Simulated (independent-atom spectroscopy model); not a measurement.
Er₂Ga₉Ru₃: electron backscattering and penetration

Material: Er₂Ga₉Ru₃, density 9.174 g/cm³ (from a DFT-relaxed cell). Monte Carlo simulation with 6000 electron tracks, free-atom Dirac elastic cross sections and the Joy-Luo stopping power; no straggling, secondaries or channelling.

Beam tilt 70° from the normal.

```csv
beam (keV),backscatter coefficient,mean exit energy / beam energy,depth holding 99 % of tracks (nm),median deposition depth (nm),radius holding 90 % of exits (nm)
7,0.61,0.82,170,40,99
15,0.62,0.84,560,150,320
50,0.64,0.85,4100,1100,2300
```

Run: 1.1 s of CPU time on 1 thread of Intel(R) Xeon(R) Processor @ 2.60GHz (shared host), peak memory 0.87 GiB.
